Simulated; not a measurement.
TaRu (L1₀ or tetragonal B2, P4/mmm) under volume change, the unnamed program at the PBE level (PAW), shape and atoms relaxed at each volume.

```tsv
V (Å³/atom)	E − E(relaxed) (meV/atom)	P (GPa)
14.552	119.9	29.02
15.032	50.3	17.76
15.511	11.9	8.17
15.991	0.0	0.00
16.471	(withheld)	(withheld)
16.950	40.8	-12.95
17.430	(withheld)	(withheld)
```

Task: What belongs in the gaps?

Result: 
- 16.471, E − E(relaxed) (meV/atom): 10.7
- 16.471, P (GPa): -6.99
- 17.430, E − E(relaxed) (meV/atom): 87.4
- 17.430, P (GPa): -18.03

Task: What does a third-order Birch–Murnaghan fit give for V₀, B₀ and B′?

Result: V₀ = 15.99 Å³/atom, B₀ = 251 GPa, B′ = 4.3.

The workflow started from an entry of the Crystallography Open Database (COD), which files this formula under 2 space groups. Its standing as an ambient phase is unchecked. The cell was relaxed with PBE under the symmetry of its start; whether a distortion lowers the energy is not shown. The run is not spin-polarised. Spin–orbit coupling is left out wherever it is not named.

Potentials: the later of the program's two PAW sets.
